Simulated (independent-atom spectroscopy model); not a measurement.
Simulated ion backscattering from a thin film (Rutherford cross sections with L'Ecuyer screening, mean atomic weights, no energy loss or resonances); ideal resolution, and atoms about as light as the ion give no peak. Conditions: 2 MeV ⁴He ions, scattering angle 160°.

Task: Which composition gives this spectrum?

```csv
energy (keV),relative intensity
1577,34.6
1760,100.0
1806,76.1
```

In this model the signal per atom, relative to the largest, is 0.227 for the peak at 1577, 0.657 for the peak at 1760, 1.00 for the peak at 1806.

A. Eu₁₁Zn₆Sb₁₂
B. EuZn₂Sb₂
C. Eu₂ZnSb₂
D. Eu₂Zn₂Sb

Result: B. Assignments: 1577 Zn, 1760 Sb, 1806 Eu. Intensity over signal per atom gives Zn 34.6/0.227 ≈ 150, Sb 100.0/0.657 ≈ 150, Eu 76.1/1.00 ≈ 76, in the ratio 2 : 2 : 1.
